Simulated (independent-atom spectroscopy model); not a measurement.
Calculated core-loss signals from Born partial cross sections, each subshell integrated from its own tabulated edge; fine structure, white lines and giant resonances are missing. Listed are K, p, d and f edges from 35 to 3200 eV; where a pair is split by more than 0.35 of the window only the lower edge is given, and overlap of windows is ignored. Conditions: 300 keV beam, collection semi-angle 20 mrad, window 100 eV.

**Question.** Every element of the compound shows at least one peak. Which elements are present, and in what ratio?

```tsv
edge (eV)	relative intensity
66	100.0
454	26.2
853	6.9
```

In this model the signal per atom, relative to the largest, is 1.00 for the peak at 66, 0.262 for the peak at 454.

**Answer.** TiNi. Assignments: 66 Ni M2,3, 454 Ti L2,3, 853 Ni L2,3. Intensity over signal per atom gives Ni 100.0/1.00 ≈ 100, Ti 26.2/0.262 ≈ 100, in the ratio 1 : 1.
